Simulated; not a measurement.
TiO2:
```
CELL_PARAMETERS angstrom
      5.84892     0.00000     0.00000
      0.00000     3.67791     0.00000
      0.00000     0.00000     8.95332
ATOMIC_POSITIONS crystal
  Ti 0.49441 0.25000 0.86469
  Ti 0.50559 0.75000 0.13531
  Ti 0.00559 0.75000 0.36469
  Ti 0.99441 0.25000 0.63531
  O  0.45640 0.75000 0.91831
  O  0.54360 0.25000 0.08169
  O  0.04360 0.25000 0.41831
  O  0.95640 0.75000 0.58169
  O  0.75123 0.25000 0.76336
  O  0.24877 0.75000 0.23664
  O  0.74877 0.75000 0.26336
  O  0.25123 0.25000 0.73664
```

Relaxed with LDA. Special points in fractions of this cell's reciprocal vectors: Γ (0.000, 0.000, 0.000); X (0.500, 0.000, 0.000); S (0.500, 0.500, 0.000); Y (0.000, 0.500, 0.000); Z (0.000, 0.000, 0.500); U (0.500, 0.000, 0.500); R (0.500, 0.500, 0.500); T (0.000, 0.500, 0.500).

Task: List the band energies nearest the valence-band maximum at these points for DFT-LDA with PAW potentials.

Result: In eV from the valence-band maximum; about four levels below and three above (degenerate sets whole), none deeper than 8.9 eV; points with the same levels are listed once.

| k | below | above |
|---|---|---|
| Γ | -0.59 -0.39 -0.33 -0.18 | 3.16 3.22 3.81 |
| X | -0.53 -0.53 -0.47 -0.47 | 3.64 3.64 3.72 3.72 |
| S | -0.44 -0.44 -0.44 -0.44 | 3.94 3.94 3.94 3.94 |
| Y | -0.50 -0.50 -0.15 -0.15 | 3.62 3.62 3.64 3.64 |
| Z | -0.60 -0.60 -0.20 -0.20 | 3.19 3.19 3.83 3.83 |
| U | -0.54 -0.54 -0.52 -0.52 | 3.65 3.65 3.72 3.72 |
| R | -0.26 -0.26 -0.26 -0.26 | 3.87 3.87 3.87 3.87 |
| T | -0.62 -0.62 -0.07 -0.07 | 3.40 3.40 4.09 4.09 |

Space group Pnma. The workflow started from a Materials Project entry (that database holds measured and hypothetical structures alike); the Crystallography Open Database files this formula in space group No. 62, but the cells were not matched. It is not the phase usual at ambient conditions (space group No. 61, 136, 141). The LDA relaxation kept the symmetry of its start; whether a distortion lowers the energy is not shown. No spin polarisation was allowed.

Potentials: the later of the program's two PAW sets.
